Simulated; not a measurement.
Formation energy of AgAt (space group Fm-3m, from a cell of AgI)

Level of theory: DFT, PBE, scalar-relativistic, no spin polarisation; plane waves to 600 eV with PAW datasets, Γ-centred 10×10×10 mesh, 0.05 eV Gaussian smearing; PAW files: the program's generated set soft_2.

This is a trial structure made by placing the elements on a prototype's sites, so it needn't be the stable form.

Symmetry: Fm-3m, No. 225, cubic system. The conventional cell has a = 6.310 Å, b = 6.310 Å, c = 6.310 Å, α = 90.00°, β = 90.00°, γ = 90.00°. Ag (site symmetry m-3m) has 6 At at 3.16 Å as nearest neighbours. At (site symmetry m-3m) has 6 Ag at 3.16 Å as nearest neighbours. (Neighbours are counted to 15 % beyond the shortest distance.)

The elements were computed in their standard states with the same datasets, cutoff and functional (metals past bismuth relaxed, though not below 94.5 % of their measured volumes, the rest of the way estimated from pressure and bulk modulus). The standard states of At and Fr have never been measured, so computed structures stand in. Absolute energies hang on the potentials; compare differences alone.

Energy of the relaxed cell (2 atoms, smearing extrapolated to zero): -25345.372 eV. Elements, in eV/atom: Ag -7590.558, At -17754.667.

Problem. What is the formation energy?

Solution. [-25345.372 − (1 × -7590.558 + 1 × -17754.667)] / 2 = -0.07 eV/atom, or -7 kJ per mole of atoms.

The value is for 0 K, without zero-point energy. A negative value shows stability against the elements alone, not against other compounds or structures.

These numbers lack spin–orbit coupling. The cutoff lies a little under the one recommended for one of the datasets.

Run times: 8 of the runs behind this (PBE single point; inputs of 2 atoms) took 6.1 to 26 s of wall time each (median 6.5 s), on 2 threads (processor not recorded). The program was a development build.
